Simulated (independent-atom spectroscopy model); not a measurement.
Angle-resolved photoemission from 0.36 nm LiNbO₃ on Si

Simulated: angle-resolved photoelectron peak ratio of a uniform film on a substrate, with effective attenuation lengths from TPP-2M inelastic mean free paths (nominal band gaps) corrected for elastic scattering by the single-scattering albedo, Dirac-Hartree-Slater cross sections, magic-angle geometry in the dipole approximation. Angles are from the surface normal. Film LiNbO₃ (4.11 g/cm³) on Si (2.33 g/cm³), photon energy 9251.7 eV, peaks Nb 2p3/2 (film) and Si 1s (substrate).

Attenuation lengths: 9.62 nm for the film peak in the film, 10.3 nm for the substrate peak in the film and 12.1 nm in the substrate.

The ratio is R = R∞·[1 − exp(−d/(L_f cos θ))]/exp(−d/(L_s cos θ)), with L_f and L_s the first two lengths and R∞ = 0.7194 the ratio of the bulk signals, which holds the third.

```tsv
emission angle (°)	film/substrate ratio
0	0.0274
10	0.0278
20	0.0292
30	0.0317
40	0.0359
45	0.0390
50	0.0430
55	0.0483
```
